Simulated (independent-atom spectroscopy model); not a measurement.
Calculated thin-foil intensities (RBEB ionisation, xraylib yields and rates) for an ideal detector. Only a fixed set of main lines is modelled (Kα, Kβ; from Sc Lℓ, Lη, Lα, Lβ1-4,6,15, Lγ1-3; from Gd Mα and Mβ, which are rough), and Siegbahn partners within 80 eV are merged at their weighted mean. Lines under 0.5 % are left out. Conditions: 200 keV beam, spectrum up to 20 keV.

**Question.** Every element of the compound shows at least one peak. Which elements are present, and in what ratio?

```
energy (keV)  relative intensity
       0.446                 4.9
       0.454                 1.6
       0.511                19.4
       0.518                 6.8
       0.590                 1.7
       1.037                 4.9
       1.068                 1.9
       1.188               100.0
       1.219                42.3
       1.291                 5.5
       4.950                51.6
       5.427                 6.8
       9.876                84.0
      10.980                12.0
```

In this model the signal per atom, relative to the largest, is 1.00 for the peak at 4.950, 0.970 for the peak at 1.188.

**Answer.** VGe₂. Assignments: 0.446 V Lℓ, 0.454 V Lη, 0.511 V Lα1,2, 0.518 V Lβ1, 0.590 V Lβ3,4, 1.037 Ge Lℓ, 1.068 Ge Lη, 1.188 Ge Lα1,2, 1.219 Ge Lβ1, 1.291 Ge Lβ3,4, 4.950 V Kα1,2, 5.427 V Kβ1,3, 9.876 Ge Kα1,2, 10.980 Ge Kβ1,3. Intensity over signal per atom gives V 51.6/1.00 ≈ 52, Ge 100.0/0.970 ≈ 100, in the ratio 1 : 2.
